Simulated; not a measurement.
The relaxed structure here is a generated cell of HfN: the first start was made by a random draw of sites in a space group, and the end was not matched to a known phase here, so it may be hypothetical. Known forms of HfN include space group No. 225.

One stationary structure of HfN. Space group P4/mmm (No. 123). Computed with PBE (plane waves to 420 eV, PAW, scalar-relativistic).

```cif
data_Hf2N2
_chemical_formula_sum 'Hf2 N2'
_space_group_name_H-M_alt 'P 1'
_space_group_IT_number 1
_cell_length_a 4.10885
_cell_length_b 4.10885
_cell_length_c 5.83256
_cell_angle_alpha 90.000
_cell_angle_beta 90.000
_cell_angle_gamma 90.000
loop_
_space_group_symop_operation_xyz
  'x, y, z'
loop_
_atom_site_label
_atom_site_type_symbol
_atom_site_fract_x
_atom_site_fract_y
_atom_site_fract_z
_atom_site_occupancy
Hf1 Hf 0.00000 0.00000 0.00000 1
Hf2 Hf 0.00000 0.00000 0.50000 1
N1 N 0.50000 0.00000 0.00000 1
N2 N 0.00000 0.50000 0.00000 1
```

* **Volume per atom**: 24.62 Å³
* **Density**: 6.49 g/cm³
* **Band gap**: no gap (metallic)
* **Density of states at the Fermi level**: about 1.1 states/eV/atom (0.05 eV Fermi–Dirac broadening, 11×11×8 k-mesh)
* **Magnetic moment**: net 0.21 μB/atom, ferromagnetic
* **Shortest distances**: Hf–N 2.05 Å; N–N 2.91 Å; Hf–Hf 2.92 Å
* **k-mesh**: 11×11×8

Spin state reached: ferromagnetic (net 0.21 μB/atom); other spin orders were not run from this start.

The run could not lose the symmetry of its start: the end is stationary, and may be a saddle point rather than a minimum.

All atoms sit on sites fixed by symmetry, so only the cell could relax.
